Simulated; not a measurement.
A starting guess for Zr:

```yaml
crystal:
  lattice:
    - [3.23000, 0.00000, 0.00000]
    - [-1.61500, 2.79726, 0.00000]
    - [0.00000, 0.00000, 5.14539]
  atoms:
    - { symbol: Zr, position: [0.33333, 0.66667, 0.75000] }
    - { symbol: Zr, position: [0.66667, 0.33333, 0.25000] }
```

What pressure does the unnamed program at the r²SCAN level (PAW) find here?

1.1 GPa.

Cell and atoms are relaxed under the start's symmetry. What changes?

The volume grows by 1.2 % and the energy changes by -1 meV/atom; space group P6_3/mmc. Structure at the end of this first relaxation, on a 12×12×7 k-mesh:
```yaml
crystal:
  lattice:
    - [3.24508, 0.00000, 0.00000]
    - [-1.62254, 2.81032, 0.00000]
    - [0.00000, 0.00000, 5.15814]
  atoms:
    - { symbol: Zr, position: [0.33333, 0.66667, 0.75000] }
    - { symbol: Zr, position: [0.66667, 0.33333, 0.25000] }
```

Symmetry was held in the r²SCAN relaxation. The run is not spin-polarised.

Potentials: the earlier of the program's two PAW sets. The files were generated under PBE; for other functionals the program regenerates the frozen cores, and for LDA and PBEsol the local potential too.
